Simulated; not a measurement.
Question: Monolayer NbP4Si2 (MA2Z4 (prismatic core, outer Z over the empty site)-type, P-6m2 in the vacuum cell, 7 atoms) is relaxed with plane-wave PAW r²SCAN+D4. What in-plane lattice and thickness result?

Answer: a = 3.522 Å; 9.36 Å between the outermost nuclei.

Electronic character: metallic. Work function: 5.48 eV. Magnetic order: ferromagnetic. Net moment: 0.10 μB per atom (0.71 μB per cell) on a 24×24×1 k-mesh. This weak moment is not shown to be converged: a 12×12×1 mesh at nearly the same lattice constant gave 0.20 μB per cell.

The layer was typed in or built on a layer type; whether it exists free-standing was not checked. The cell was relaxed with r²SCAN+D4 under the symmetry of its start; whether a distortion lowers the energy is not shown. Spin order of the final state: ferromagnetic, the only order run, not a proven ground state. The cell computed holds one magnetic atom, so no antiferromagnetic order was within reach. Other orbital occupations within this spin state were not tried.

Potentials: the later of the program's two PAW sets.
